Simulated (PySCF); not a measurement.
**Data sheet of CH3BeF (SMILES [CH3][Be][F])**

**Molecular properties.** Dipole moment: 1.31 D (r2SCAN/def2-TZVPD, PySCF) [1]. Dipole moment: 1.32 D (ωB97X/def2-TZVPD, PySCF) [1]. Highest occupied level: -7.84 eV (r2SCAN/def2-TZVPD, PySCF) [1]. Highest occupied level: -11.47 eV (ωB97X/def2-TZVPD, PySCF) [1]. Mean static polarisability: 28.7 bohr³ (r2SCAN/def2-TZVPD, PySCF) [1]. Mean static polarisability: 27.9 bohr³ (ωB97X/def2-TZVPD, PySCF) [1]. Orbital gap: 7.62 eV (r2SCAN/def2-TZVPD, PySCF) [1]. Orbital gap: 12.79 eV (ωB97X/def2-TZVPD, PySCF) [1].

[1] gas phase, geometry r2SCAN-D4/def2-TZVP.

Levels differ between rows, so values are not all on one footing.
